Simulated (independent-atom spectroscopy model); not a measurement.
**X-ray reflectivity of BN / MgF₂ / GaAs**

Calculated: specular X-ray reflectivity by Parratt recursion with Névot-Croce roughness and Henke factors; no beam divergence or background; θ is the grazing angle of incidence, not 2θ. Photon energy 8047.8 eV; layers from the top.

| layer | density (g/cm³) | thickness (nm) | roughness of its top (nm) |
| --- | --- | --- | --- |
| BN | 1.87 | 5.27 | 0.9 |
| MgF₂ | 3.13 | 13.6 | 0.85 |
| GaAs | 5.32 | substrate | 0.75 |

| θ (°) | log₁₀ R |
| --- | --- |
| 0.1 | 0.00 |
| 0.15 | 0.00 |
| 0.2 | -0.01 |
| 0.25 | -0.02 |
| 0.3 | -0.31 |
| 0.35 | -1.20 |
| 0.4 | -1.91 |
| 0.45 | -2.58 |
| 0.5 | -2.56 |
| 0.55 | -2.91 |
| 0.6 | -4.58 |
| 0.65 | -3.33 |
| 0.7 | -2.97 |
| 0.75 | -3.07 |
| 0.8 | -3.55 |
| 0.85 | -4.57 |
| 0.9 | -3.98 |
| 0.95 | -3.73 |
| 1 | -3.88 |
| 1.05 | -4.41 |
| 1.1 | -6.03 |
| 1.15 | -5.16 |
| 1.2 | -4.91 |
| 1.25 | -5.17 |
| 1.3 | -5.58 |
| 1.35 | -5.37 |
| 1.4 | -5.28 |
| 1.45 | -5.57 |
| 1.5 | -6.62 |
| 1.55 | -6.40 |
| 1.6 | -5.77 |
| 1.65 | -5.72 |
| 1.7 | -6.01 |
| 1.75 | -6.80 |
| 1.8 | -7.76 |
| 1.85 | -6.74 |
| 1.9 | -6.64 |
| 1.95 | -6.89 |
| 2 | -7.36 |
| 2.05 | -7.64 |
| 2.1 | -7.64 |
| 2.15 | -7.84 |
| 2.2 | -8.15 |
| 2.25 | -8.06 |
| 2.3 | -7.93 |
| 2.35 | -8.06 |
| 2.4 | -8.48 |

The reflectivity stays below one half from 0.3° on. Away from its ends the grid shows 8 minima deeper than 0.02 in log₁₀ R, and log₁₀ R is -8.5 at 2.4°.
